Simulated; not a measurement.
Li$_{2}$S:
```xyz
3
Lattice="0.0000 2.8528 2.8528 2.8528 0.0000 2.8528 2.8528 2.8528 0.0000" Properties=species:S:1:pos:R:3 pbc="T T T"
Li     1.4264     1.4264     1.4264
Li     4.2792     4.2792     4.2792
S      0.0000     0.0000     0.0000
```

x, y and z are the axes in which the lattice vectors are written.

Question: Give the high-frequency dielectric tensor and the Born effective charge tensors of the independent atoms from DFPT, PBE (plane waves, PAW).

Answer: 
ε∞:
```
3.87  0.00  0.00
0.00  3.87  0.00
0.00  0.00  3.87
```
Z* of atom 1 (Li), rows: field, columns: displacement, in e:
```
0.95  0.00  0.00
0.00  0.95  0.00
0.00  0.00  0.95
```
Z* of atom 3 (S), rows: field, columns: displacement, in e:
```
-1.90   0.00   0.00
 0.00  -1.90   0.00
 0.00   0.00  -1.90
```

Static charges for comparison (Bader): Li1 +0.86, S3 -1.72 e. Born charges measure polarisation by displacement and can exceed these by far.

Space group Fm-3m (anti-fluorite). The PBE relaxation kept the symmetry of its start; phonons on a q-mesh show no instability.

Potentials: the later of the program's two PAW sets.
